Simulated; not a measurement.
ZnSnN2 in space group R-3m (No. 166; Sn on 3a, Zn on 3b, N on 6c) under volume change, DFT-r²SCAN+D4 with PAW potentials, shape and atoms relaxed at each volume.

| V (Å³/atom) | E − E(relaxed) (meV/atom) | P (GPa) | gap on the k-mesh (eV) |
|---|---|---|---|
| 10.083 | 65.0 | 22.79 | 1.71 |
| 10.415 | 27.2 | 13.88 | 1.59 |
| 10.747 | 6.4 | 6.35 | 1.45 |
| 11.080 | 0.0 | 0.00 | 1.27 |
| 11.412 | 5.7 | -5.35 | 1.03 |
| 11.745 | 21.6 | -9.86 | 0.80 |
| 12.077 | 46.1 | -13.64 | 0.59 |

Task: What does a third-order Birch–Murnaghan fit give for V₀, B₀ and B′?

Result: V₀ = 11.08 Å³/atom, B₀ = 194 GPa, B′ = 4.7.

Task: How does the gap respond to pressure near equilibrium?

Result: dE_g/d ln V ≈ -6.5 eV, so dE_g/dP = −(dE_g/d ln V)/B₀ ≈ 33 meV/GPa (for the gap sampled on this mesh).

The cell is a constructed one: a structure type filled with these elements; neither database checked (COD, Materials Project) lists it. Whether it is the stable phase at ambient conditions was not checked. The r²SCAN+D4 relaxation kept the symmetry of its start; its stability against distortions is not shown here. Scalar-relativistic: spin–orbit coupling is off unless named, which matters more the heavier the elements.

Potentials: the earlier of the program's two PAW sets. The files were generated under PBE; for other functionals the program regenerates the frozen cores, and for LDA and PBEsol the local potential too.
